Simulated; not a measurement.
This cell of SiS2 (space group I-42d) is off equilibrium:

```
CELL_PARAMETERS angstrom
     -5.37293     5.37293     8.61626
      0.00000     0.00000     8.61626
      0.00000     5.37293     0.00000
ATOMIC_POSITIONS crystal
  Si 0.99882 0.25118 0.49195
  Si 0.50118 0.24882 0.50805
  Si 0.99882 0.00118 0.01041
  Si 0.50118 0.99882 0.98959
  S  0.75000 0.12500 0.47806
  S  0.25000 0.12500 0.48790
  S  0.76508 0.35992 0.98492
  S  0.26896 0.35604 0.98104
  S  0.75000 0.62500 0.52194
  S  0.25000 0.62500 0.51210
  S  0.73492 0.89008 0.01508
  S  0.23104 0.89396 0.01896
```

Calculation: LDA (plane waves to 420 eV, PAW, scalar-relativistic). k mesh 9×9×9 (Γ-centred), Fermi-Dirac smearing 0.05 eV. Compression counts positive. SiS2 was relaxed with its symmetry unable to fall. This is one of several known forms of SiS2; the measured ambient cells at hand have space group No. 72.

Question: Predict the force on every atom, in eV/Å.

Answer: 
```
atom      Fx      Fy      Fz
----  ------  ------  ------
Si1   -0.230   1.777  -0.034
Si2    0.230  -1.777  -0.034
Si3   -0.230  -1.777   0.034
Si4    0.230   1.777   0.034
S5     0.000   1.126   0.000
S6     0.000  -1.032   0.000
S7    -0.386   0.000   0.000
S8     0.471   0.000   0.000
S9     0.000  -1.126   0.000
S10    0.000   1.032   0.000
S11    0.386   0.000   0.000
S12   -0.471   0.000   0.000
```

Question: Give the stress tensor in GPa and the pressure.

Answer: 
```
   0.44     0.00     0.00
   0.00    -0.06     0.00
   0.00     0.00     0.34
```
The pressure, a third of the trace, is 0.24 GPa.

(A displaced cell: forces are minus the slopes of the energy, force constants its curvatures, and phonons follow from these.)
